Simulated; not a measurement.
## Ti3C2O2 as a free-standing sheet: computed properties

Ti3C2O2:
```
CELL_PARAMETERS angstrom
      3.03635     0.00000     0.00000
     -1.51817     2.62955     0.00000
      0.00000     0.00000    40.00000
ATOMIC_POSITIONS crystal
  O  0.00000 0.00000 0.41307
  Ti 0.33333 0.66667 0.43571
  C  0.66667 0.33333 0.46859
  Ti 0.00000 0.00000 0.50000
  C  0.33333 0.66667 0.53141
  Ti 0.66667 0.33333 0.56429
  O  0.00000 0.00000 0.58693
```
The layer is periodic in x and y and isolated along z.

Method: the unnamed program at the PBE level (PAW). Lattice and atoms are relaxed at this level; other levels are named.

**Structure**

In-plane lattice: a = 3.036 Å
Distance between the outermost nuclei: 6.95 Å

**Electronic structure**

* **Electronic character**: metallic
* **Work function**: 5.91 eV

**Phonons**

Highest zone-centre frequency: 734 cm^-1
Dynamical stability at Γ: no clearly imaginary mode

Space group P-3m1 (M3X2T2 MXene-type). The layer was typed in or built on a layer type; whether it exists free-standing was not checked. The PBE relaxation kept the symmetry of its start. No spin polarisation was allowed. Without spin polarisation and U, an open-shell compound can come out a false metal. As this level gives no gap, phonon frequencies hold no LO–TO term and depend on the k-mesh and smearing (Fermi–Dirac, 0.1 eV here).

Potentials: the later of the program's two PAW sets.
